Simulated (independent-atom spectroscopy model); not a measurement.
# KTiBr₃: ion backscattering

Material: KTiBr₃, density 3.531 g/cm³ (from a DFT-relaxed cell). Calculated for a thin film: kinematic factor at the mean atomic weight, Rutherford cross section in the laboratory frame with L'Ecuyer screening, area = atoms × cross section. Energy loss, isotope splitting and nuclear resonances are left out, resolution is ideal, and atoms about as light as the ion give no peak.

Conditions: 0.2 MeV ¹H ions, scattering angle 160°.

| energy (keV) | assignment | relative intensity | kinematic factor | cross section (b/sr) |
| --- | --- | --- | --- | --- |
| 181.0 | K | 10.0 | 0.9049 | 12.3 |
| 184.3 | Ti | 13.3 | 0.9216 | 16.4 |
| 190.5 | Br | 100.0 | 0.9523 | 41.0 |

Q: How do the shares of the listed intensity compare with the atomic fractions?

A: Br: 81.1 % of the intensity, 60.0 % of the atoms; Ti: 10.8 % of the intensity, 20.0 % of the atoms; K: 8.1 % of the intensity, 20.0 % of the atoms. The Rutherford cross section grows roughly as Z².
